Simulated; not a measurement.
# ThI₃ in the BiF3-type structure

The computed numbers are results of PBEsol, scalar-relativistic (no spin polarisation) in a plane-wave PAW code at 420 eV, Γ-centred 8×8×8 mesh, 0.05 eV Gaussian smearing. The datasets are the program's generated set soft_2.

```
Th I
1.0
     0.00000    3.91179    3.91179
     3.91179    0.00000    3.91179
     3.91179    3.91179    0.00000
Th I
1 3
Direct
  0.00000 0.00000 0.00000
  0.50000 0.50000 0.50000
  0.25000 0.25000 0.25000
  0.75000 0.75000 0.75000
```

This is a trial structure; measured cells of the compound in the Crystallography Open Database are in space group Cccm.

Problem. Which orbitals carry the states at the Fermi level, and how many states are there?

Solution. Within 0.1 eV of it: Th 6d 46 %, Th 5f 46 % (shares among the projected shells; no valence p shell of Th is among them). The Fermi level sits on a steep edge: the density of states is 1.8, 2.7 and 3.8 states/eV per cell at −0.1, 0 and +0.1 eV.

Density of states (tetrahedra, averaged over 0.4 eV; states/eV per cell of 4 atoms; energy in eV from the Fermi level):

| E (eV) | DOS |
| --- | --- |
| -7.65 | 0.0 |
| -7.25 | 1.1 |
| -6.85 | 2.3 |
| -6.45 | 5.2 |
| -6.05 | 3.6 |
| -5.65 | 2.8 |
| -5.25 | 2.1 |
| -4.85 | 4.2 |
| -4.45 | 3.6 |
| -4.05 | 3.5 |
| -3.65 | 1.8 |
| -3.25 | 1.2 |
| -2.85 | 2.7 |
| -2.45 | 8.0 |
| -2.05 | 3.1 |
| -1.65 | 0.0 |
| -1.25 | 0.0 |
| -0.85 | 0.3 |
| -0.45 | 0.9 |
| -0.05 | 2.5 |
| 0.35 | 18.4 |
| 0.75 | 17.0 |
| 1.15 | 7.4 |
| 1.55 | 3.7 |
| 1.95 | 3.7 |
| 2.35 | 3.7 |
| 2.75 | 4.9 |
| 3.15 | 2.3 |
| 3.55 | 0.2 |
| 3.95 | 0.1 |
| 4.35 | 2.1 |
| 4.75 | 2.8 |
| 5.15 | 2.7 |
| 5.55 | 4.0 |

The calculation's cell holds 63 valence electrons, an odd number. Without magnetic order each band takes two, so one stays part-filled and the crystal must be a metal. (Only strong correlation, outside this picture, could make a Mott insulator of it.)

These numbers lack spin–orbit coupling. Spin polarisation wasn't tried.

The PBEsol single point behind this (4 atoms in its input) took 8.6 s (wall time) on 4 threads (processor not recorded). The program was a development build.
